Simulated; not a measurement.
ZnSiN₂ in space group Pna2_1 (No. 33; Zn on 4a, Si on 4a, N on 4a, N on 4a), plane-wave PAW r²SCAN, all energies at zero smearing, with the estimated change up to a 700 eV cutoff added, with one set of potentials and settings (totals compare only within such a set). Cell of 16 atoms (4 Zn, 4 Si, 8 N): -18952.936 eV.

```json
[
 {"element": "Zn", "reference phase": "P6_3/mmc, 2 atoms in the cell", "E (eV/atom)": "-3325.6729"},
 {"element": "Si", "reference phase": "Fd-3m, 2 atoms in the cell", "E (eV/atom)": "-639.0667"},
 {"element": "N", "reference phase": "Pa-3, 8 atoms in the cell", "E (eV/atom)": "-384.8315"}
]
```

Formation energy per atom, worked out: (-18952.936 − 4×(-3325.6729) − 4×(-639.0667) − 8×(-384.8315))/16 = -0.958 eV/atom (-92 kJ per mol of atoms), at 0 K, without zero-point energy or fitted corrections.

The cell was relaxed with r²SCAN under the symmetry of its start. The references are the lowest solids computed at this level, not always the standard phases (solids in place of the gases).

Potentials: the later of the program's two PAW sets.
